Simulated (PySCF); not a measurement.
A molecule has these computed properties:

```
Item                                                                                                  Result
------------------------------------------------------------------------------------------------  ----------
mean static polarisability (PBE/def2-TZVPD, PySCF; gas phase, geometry B3LYP-D3(BJ)/def2-SVP)     38.6 bohr³
highest occupied level (M06-2X/def2-TZVPD, PySCF; gas phase, geometry B3LYP-D3(BJ)/def2-SVP)       -10.65 eV
mean static polarisability (r2SCAN/def2-TZVPD, PySCF; gas phase, geometry B3LYP-D3(BJ)/def2-SVP)  36.7 bohr³
mean static polarisability (M06-2X/def2-TZVPD, PySCF; gas phase, geometry B3LYP-D3(BJ)/def2-SVP)  34.9 bohr³
orbital gap (r2SCAN/def2-TZVPD, PySCF; gas phase, geometry B3LYP-D3(BJ)/def2-SVP)                    7.12 eV
dipole moment (PBE/def2-TZVPD, PySCF; gas phase, geometry B3LYP-D3(BJ)/def2-SVP)                      2.39 D
orbital gap (PBE/def2-TZVPD, PySCF; gas phase, geometry B3LYP-D3(BJ)/def2-SVP)                       6.33 eV
orbital gap (M06-2X/def2-TZVPD, PySCF; gas phase, geometry B3LYP-D3(BJ)/def2-SVP)                    9.99 eV
highest occupied level (PBE/def2-TZVPD, PySCF; gas phase, geometry B3LYP-D3(BJ)/def2-SVP)           -8.00 eV
```

To which candidate do these values belong?
A) CH3AlF2 (SMILES [CH3][Al]([F])[F])
B) AlI2+ (SMILES [I][Al+][I])
C) F2OV+ (SMILES [O]=[V+]([F])[F])
D) F3Sn+ (SMILES [F][Sn+]([F])[F])

A, CH3AlF2 (SMILES [CH3][Al]([F])[F]). The others differ: F2OV+ (SMILES [O]=[V+]([F])[F]) has highest occupied level -16.41 eV (PBE/def2-TZVPD, PySCF) and orbital gap 3.40 eV (PBE/def2-TZVPD, PySCF); AlI2+ (SMILES [I][Al+][I]) has mean static polarisability 92.0 bohr³ (PBE/def2-TZVPD, PySCF) and orbital gap 3.44 eV (PBE/def2-TZVPD, PySCF); F3Sn+ (SMILES [F][Sn+]([F])[F]) has highest occupied level -16.77 eV (PBE/def2-TZVPD, PySCF) and orbital gap 4.01 eV (PBE/def2-TZVPD, PySCF).
